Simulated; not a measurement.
Y:
```
CELL_PARAMETERS angstrom
      3.43388     0.00000     0.00000
     -1.71694     2.97383     0.00000
      0.00000     0.00000    26.00000
ATOMIC_POSITIONS crystal
  Y  0.00000 0.00000 0.50000
```
The run is spin-polarised; directions of the spins, atom by atom: ↑.
The layer is periodic in x and y and isolated along z.

Relaxed with PBE.

Question: All from the unnamed program at the PBE level (PAW), unless another level is named. Give the electronic character.

Answer: metallic.

Question: What about the work function?

Answer: 3.59 eV.

Space group P6/mmm (flat triangular-type). The layer was typed in or built on a layer type; whether it exists free-standing was not checked. It is flat by the symmetry kept. Symmetry was held in the PBE relaxation; its stability against distortions is not shown here. Spin order of the final state: ferromagnetic, chosen from 2 collinear starts compared on coarse meshes (ties went to the first, and starts can fall back to one state), not a proven ground state.

Potentials: the later of the program's two PAW sets.
